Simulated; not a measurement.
# CsCl-type RaAg

Method: r²SCAN, scalar-relativistic; no spin polarisation; PAW, 600 eV, Γ-centred 8×8×8 mesh, 0.05 eV Gaussian smearing; PAW files: the program's generated set soft_2.

```xyz
2
Lattice="4.2187 0.0000 0.0000 0.0000 4.2187 0.0000 0.0000 0.0000 4.2187" Properties=species:S:1:pos:R:3 pbc="T T T"
Ra    0.0000    0.0000    0.0000
Ag    2.1093    2.1093    2.1093
```

The start was a prototype's sites filled with these elements, not a measured cell.

Cell and atoms are those of this level's equilibrium.

The cell has space group Pm-3m (read at 0.01 Å). In it the stress is 0.00, 0.00, 0.00, 0.00, 0.00, 0.00 GPa and the largest force component 0.000 eV/Å. Each change below starts from this cell, without further relaxation. Stress is in GPa, positive in compression, in the order xx, yy, zz, yz, xz, xy; energies are counted from the cell above and are free energies with the smearing's entropy, which match forces and stress in a metal.

Task: What happens when atom 2 (Ag) is moved by 0.12 Å along y?

Result: The energy changes by 9.5 meV per cell, and the force on it along the shift is -0.159 eV/Å (−F/u = 1.32 eV/Å²). Stress: 0.08, 0.04, 0.08, 0.00, 0.00, 0.00.
```tsv
atom	Fx (eV/Å)	Fy	Fz
Ra1	0.000	0.159	0.000
Ag2	0.000	-0.159	0.000
```
In a harmonic crystal the energy would rise by −½F·u = ½ × 1.32 × 0.12² eV = 9.5 meV, which matches.

Task: What stress follows from an engineering strain of -2 % in xy, atoms carried along?

Result: 0.00, 0.00, 0.00, 0.00, 0.00, 0.19 GPa; the energy changes by 0.9 meV per cell.
The change of the stress over the strain gives a clamped-atom stiffness of about 9.5 GPa for this component.

Task: All atoms and the cell are disturbed at random:
```
CELL_PARAMETERS angstrom
4.19950 -0.01666 -0.03139
-0.01666 4.17307 0.03337
-0.03139 0.03337 4.19906
ATOMIC_POSITIONS crystal
Ra 0.99714 0.00124 0.00081
Ag 0.50286 0.49876 0.49919
```
Give the energy change, the stress and the forces.

Result: 4.1 meV per cell; stress 0.42, 0.60, 0.42, -0.14, 0.14, 0.07 GPa.
```
atom  Fx (eV/Å)      Fy      Fz
 Ra1      0.034  -0.013  -0.007
 Ag2     -0.034   0.013   0.007
```

These numbers lack spin–orbit coupling.

Run times: 4 timed runs behind this (r2SCAN single point; inputs of 2 atoms) took 29 to 66 s of wall time each, on 2 threads (processor not recorded). The program was a development build.
